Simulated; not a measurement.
WO₃:
```yaml
crystal:
  lattice:
    - [3.82616, 0.00000, 0.00000]
    - [0.00000, 3.82616, 0.00000]
    - [0.00000, 0.00000, 3.82616]
  atoms:
    - { symbol: W, position: [0.00000, 0.00000, 0.00000] }
    - { symbol: O, position: [0.50000, 0.00000, 0.00000] }
    - { symbol: O, position: [0.00000, 0.00000, 0.50000] }
    - { symbol: O, position: [0.00000, 0.50000, 0.00000] }
```

Tensor components refer to the Cartesian frame of this cell.

Q: Give the high-frequency dielectric tensor and the Born effective charge tensors of the independent atoms from DFPT, the unnamed program at the PBE level (PAW).

A: 
ε∞:
```
9.17  0.00  0.00
0.00  9.17  0.00
0.00  0.00  9.17
```
Z* of atom 1 (W), rows: field, columns: displacement, in e:
```
13.25   0.00   0.00
 0.00  13.25   0.00
 0.00   0.00  13.25
```
Z* of atom 2 (O), rows: field, columns: displacement, in e:
```
-9.76   0.00   0.00
 0.00  -1.74   0.00
 0.00   0.00  -1.74
```

Static charges for comparison (Bader): W1 +3.11, O2 -1.04 e. Born charges measure polarisation by displacement and can exceed these by far.

Space group Pm-3m (ReO3 type). The cell is a constructed one: a structure type filled with these elements; the Crystallography Open Database copy checked does not list it. COD files the formula under space group No. 2, 14, 62, 129, 130, 191. Whether it is the stable phase at ambient conditions was not checked. The cell was relaxed with PBE under the symmetry of its start. At this level the phase is dynamically unstable (imaginary phonons). No spin polarisation was allowed. No Hubbard U is applied. Scalar-relativistic: spin–orbit coupling is off unless named, which matters more the heavier the elements.

Potentials: the later of the program's two PAW sets.
